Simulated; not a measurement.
Computed with an electronic-structure code (plane waves, PAW, 420 eV cutoff): PBEsol, scalar-relativistic, collinear spin, Γ-centred 14×14×14 mesh, 0.05 eV Gaussian smearing; PAW files: the program's generated set soft_2.

The calculation on XSi2, where X is one element, gave:

* Space group: I4/mmm (No. 139)
* Conventional cell: a = 3.334 Å, b = 3.334 Å, c = 9.999 Å, α = 90.00°, β = 90.00°, γ = 90.00°
* Volume: 18.52 Å³/atom
* Band gap: zero (metallic)
* Density of states at the Fermi level: 0.64 states/(eV·atom)
* Magnetic state: ferromagnetic (the only order tried)
* Site spin moments: X 6.70 μB
* Spin moment of the cell: 7.17 μB
* f electrons (orthogonalised atomic orbitals): X 7.19

Sites: X on 2a, Si on 4e.

Which element is X?
A. Cm
B. Th
C. Ac
D. Pa

A. X is Cm, so the compound is CmSi2.

This is a trial structure; measured cells of the compound in the Crystallography Open Database are in space group I41/amd.

Without a U the 5f levels of Cm lie too near the Fermi level, so their share of the states there, and what hangs on it, is overstated. No spin–orbit coupling, a notable omission for heavy elements. The run wasn't fully tested for a lower electronic state. Site moments are of spin, integrated over atomic spheres. No antiparallel order was tried.

A run of the calculation behind this (3 atoms in its input, 3 SCF iterations) took 34 s of wall time on 4 threads of Arm Neoverse V1. Launch command: `dft run input.yaml --threads 4 --pin off --max-ram 4096MiB --backend cpu --events-out ev --progress --plain --runs-dir out`. The host was shared, so the time is rough. The program was a development build.
